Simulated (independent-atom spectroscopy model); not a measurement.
## Simulated characterisation of CoCu₂GeS₄

Density 4.375 g/cm³ (from a cell in the Crystallography Open Database); formula mass 387 g/mol; mass fractions Co 15.2 %, Cu 32.8 %, Ge 18.8 %, S 33.2 %.

**Electron mean free paths.** Calculated: TPP-2M for λ, Dirac partial waves of free atoms for elastic scattering, and the effective attenuation length L = λ(1 − 0.738 ω), ω being the single-scattering albedo. The TPP-2M gap parameter is set to 0, which shortens the paths if the solid is an insulator. Both formulas are extrapolated above 2 keV.

TPP-2M valence count per formula unit: 59; free-electron plasmon energy 23.5 eV.

```
energy (eV)  inelastic λ (nm)  elastic (nm)  transport (nm)  albedo  attenuation length (nm)
        100             0.519         0.407           0.843   0.381                    0.373
        300             0.868         0.634            1.81   0.324                    0.660
        700              1.55          1.00            4.70   0.248                     1.26
       1880              3.31          1.82            18.2   0.154                     2.93
       2000              3.47          1.89            19.9   0.149                     3.09
       3000              4.82          2.47            36.5   0.117                     4.41
       5400              7.84          3.75            91.6   0.079                     7.39
      10000              13.2          5.95             249   0.050                     12.7
```

**Photoelectron survey.** Peak areas are calculated for a homogeneous solid (computed cross sections, dipole angular factors, TPP-2M paths, tabulated binding energies of the elements, no chemical shifts). The TPP-2M gap parameter is set to 0, which shortens the paths if the solid is an insulator. At this photon energy non-dipole terms are ignored and TPP-2M is extrapolated. Listed are full shells bound by more than 14 eV, with kinetic energy above 150 eV and area above 1 % of the strongest (a doublet is listed only if both partners pass the cuts on binding and kinetic energy, and then whole if its stronger partner passes 1 %); Auger lines and the 2s levels of N, O and F are left out, and shallow levels are bands in real solids.

Conditions: photon energy 2984.3 eV, 54.7° between source and analyser.

```csv
binding energy (eV),assignment,relative intensity
29.2,Ge 3d5/2,1.3
29.8,Ge 3d3/2,0.92
58.9,Co 3p3/2,3.7
59.9,Co 3p1/2,2.0
75.1,Cu 3p3/2,10.1
77.3,Cu 3p1/2,5.4
101.0,Co 3s,3.8
120.8,Ge 3p3/2,7.9
122.5,Cu 3s,9.2
124.9,Ge 3p1/2,4.2
162.5,S 2p3/2,8.6
163.6,S 2p1/2,4.4
180.1,Ge 3s,6.1
230.9,S 2s,21.5
778.1,Co 2p3/2,25.8
793.2,Co 2p1/2,13.5
925.1,Co 2s,19.6
932.7,Cu 2p3/2,68.5
952.3,Cu 2p1/2,35.9
1096.7,Cu 2s,43.8
1217.0,Ge 2p3/2,46.8
1248.1,Ge 2p1/2,24.5
1414.6,Ge 2s,23.5
2472.0,S 1s,100.0
```

**Core-loss edges.** Calculated core-loss signals from Born partial cross sections, each subshell integrated from its own tabulated edge; fine structure, white lines and giant resonances are missing. Listed are K, p, d and f edges from 35 to 3200 eV; where a pair is split by more than 0.35 of the window only the lower edge is given, and overlap of windows is ignored.

Conditions: 200 keV beam, collection semi-angle 10 mrad, window 200 eV.

| edge (eV) | assignment | relative intensity | cross section (b) |
| --- | --- | --- | --- |
| 59 | Co M2,3 | 17.3 | 39100 |
| 75 | Cu M2,3 | 28.9 | 32800 |
| 121 | Ge M2,3 | 7.9 | 17900 |
| 162 | S L2,3 | 100.0 | 56700 |
| 778 | Co L2,3 | 1.3 | 2990 |
| 933 | Cu L2,3 | 1.8 | 2060 |
| 1217 | Ge L2,3 | 0.44 | 998 |
| 2472 | S K | 0.070 | 39.6 |

**Photon attenuation.** Mixture-rule values, computed from tabulated elemental coefficients (Elam et al. 2002): photoabsorption, coherent and incoherent scattering.

| hν (keV) | μ/ρ (cm²/g) | half-value layer (mm) | photo (%) | coherent (%) | incoherent (%) |
| --- | --- | --- | --- | --- | --- |
| 5 | 247.9 | 0.00639 | 99.0 | 1.0 | 0.0 |
| 5.13 | 231.2 | 0.00685 | 99.0 | 1.0 | 0.0 |
| 15 | 56.08 | 0.0283 | 98.5 | 1.3 | 0.2 |
| 17.48 | 36.95 | 0.0429 | 98.1 | 1.6 | 0.3 |
| 30 | 8.251 | 0.192 | 95.1 | 3.4 | 1.6 |
| 50 | 2.005 | 0.790 | 87.1 | 6.0 | 6.8 |
| 103 | 0.3609 | 4.39 | 54.4 | 9.6 | 36.1 |
| 122.1 | 0.2683 | 5.91 | 43.5 | 9.4 | 47.1 |
| 187 | 0.1574 | 10.1 | 20.2 | 7.2 | 72.6 |
| 300 | 0.1108 | 14.3 | 7.1 | 4.1 | 88.8 |
